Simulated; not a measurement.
# Formation energy of PaGe in the CsCl-type structure

Computed with an electronic-structure code (plane waves, PAW, 420 eV cutoff): PBEsol, scalar-relativistic, collinear spin, 10×10×10 k-mesh, Gaussian smearing of 0.05 eV. The datasets are the program's generated set soft_2.

The cell came from substitution into a structure type; whether the compound takes it is for experiment to say.

The structure is cubic, space group Pm-3m (No. 221). The conventional cell has a = 3.475 Å, b = 3.475 Å, c = 3.475 Å, α = 90.00°, β = 90.00°, γ = 90.00°. Pa (site symmetry m-3m) has 8 Ge at 3.01 Å as nearest neighbours. Ge (site symmetry m-3m) has 8 Pa at 3.01 Å as nearest neighbours. (Neighbours are counted to 15 % beyond the shortest distance.)

The elements were computed in their standard states with the same datasets, cutoff and functional (metals past bismuth relaxed, though not below 94.5 % of their measured volumes, the rest of the way estimated from pressure and bulk modulus). Absolute energies hang on the potentials; compare differences alone.

Energy of the relaxed cell (2 atoms, smearing extrapolated to zero): -17721.075 eV. Elements, in eV/atom: Pa -13466.883, Ge -4253.497.

Q: What is the formation energy?

A: [-17721.075 − (1 × -13466.883 + 1 × -4253.497)] / 2 = -0.35 eV/atom, or -34 kJ per mole of atoms.

The value is for 0 K, without zero-point energy. A negative value shows stability against the elements alone, not against other compounds or structures.

The calculation's cell holds 27 valence electrons, an odd number. Without magnetic order each band takes two, so one stays part-filled and the crystal must be a metal. (Only strong correlation, outside this picture, could make a Mott insulator of it.)

Scalar-relativistic only: spin–orbit splittings of the heavy atoms' levels are missing. The starting moments died out; a magnetic state reached from other starts isn't excluded.

Run times: 5 of the runs behind this (inputs of 2 atoms) needed 2.9 to 3.8 s of wall time each (median 3 s), on 4 threads of Intel Xeon 6975P-C (Granite Rapids). Launch command: `dft run input.yaml --threads 4 --pin off --max-ram 4096MiB --backend cpu --events-out ev --progress --plain --runs-dir out`. The hosts were shared, so the times are rough. The program was a development build.
